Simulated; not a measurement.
K$_{2}$Se (anti-fluorite, Fm-3m) at seven volumes, plane-wave PAW PBE, scaled uniformly. One row is withheld.

```json
[
 {"V (Å³/atom)": "35.251", "P (GPa)": "?", "gap on the k-mesh (eV)": "?"},
 {"V (Å³/atom)": "36.413", "P (GPa)": "1.12", "gap on the k-mesh (eV)": "2.23"},
 {"V (Å³/atom)": "37.576", "P (GPa)": "0.52", "gap on the k-mesh (eV)": "2.16"},
 {"V (Å³/atom)": "38.738", "P (GPa)": "0.00", "gap on the k-mesh (eV)": "2.09"},
 {"V (Å³/atom)": "39.900", "P (GPa)": "-0.44", "gap on the k-mesh (eV)": "2.03"},
 {"V (Å³/atom)": "41.062", "P (GPa)": "-0.81", "gap on the k-mesh (eV)": "1.97"},
 {"V (Å³/atom)": "42.224", "P (GPa)": "-1.13", "gap on the k-mesh (eV)": "1.90"}
]
```

**Question.** Fit the shown pressures and predict the withheld one.

**Answer.** P = (3/2)B₀(x^(7/2) − x^(5/2))[1 + (3/4)(B′ − 4)(x − 1)] with x = (V₀/V)^(2/3). Least squares on the six rows gives V₀ = 38.741 Å³/atom, B₀ = 15.8 GPa, B′ = 4.34. At V = 35.251, x = 1.0650 and P = 1.83 GPa. The run itself gave 1.84 GPa.

**Question.** Do the same for the gap.

**Answer.** A parabola in y = ln(V/V₀) gives E_g = 2.09 + (-2.2)y + (0)y² eV; at y = -0.0944 that is 2.30 eV. The run gave 2.30 eV.

The workflow started from an entry of the Crystallography Open Database (COD). Whether it is the stable phase at ambient conditions was not checked. Symmetry was held in the PBE relaxation; its stability against distortions is not shown here. Spin–orbit coupling is left out wherever it is not named.

Potentials: the later of the program's two PAW sets.
